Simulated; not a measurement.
Values for one crystal, relaxed and computed with PBEsol in a plane-wave PAW code; other levels are named.

- Volume per atom = 10.56 Å³
- Band gap = 2.22 eV (smallest direct gap 2.24 eV)
- Young's modulus = 191 GPa
- Elastic constants (relaxed ions, GPa) = C11 = 223, C22 = 332, C33 = 328, C12 = 117, C13 = 130, C23 = 80.2, C44 = 51.8, C55 = 65.9, C66 = 91.7, C15 = -17.4, C25 = 11.7, C35 = 7.7, C46 = 18.4
- Gap with spin–orbit coupling = 2.22 eV
- Electron effective mass = 0.22, 0.23, 0.24 mₑ (principal values)
- Conduction-band minimum = at Γ

Which of these materials gives this?
A) SnO2, P4_2/nmc (Sn on 2a, O on 4d)
B) Ga2O3, C2/m (Pearson symbol mS20)
C) TiCdO3, R-3 (Ti on 6c, Cd on 6c, O on 18f)
D) MgCO3, R-3c (Mg on 6b, C on 6a, O on 18e)

B, Ga2O3, C2/m (Pearson symbol mS20)

Symmetry was held in the PBEsol relaxation. Spin–orbit coupling is left out wherever it is not named.

Potentials: the later of the program's two PAW sets.
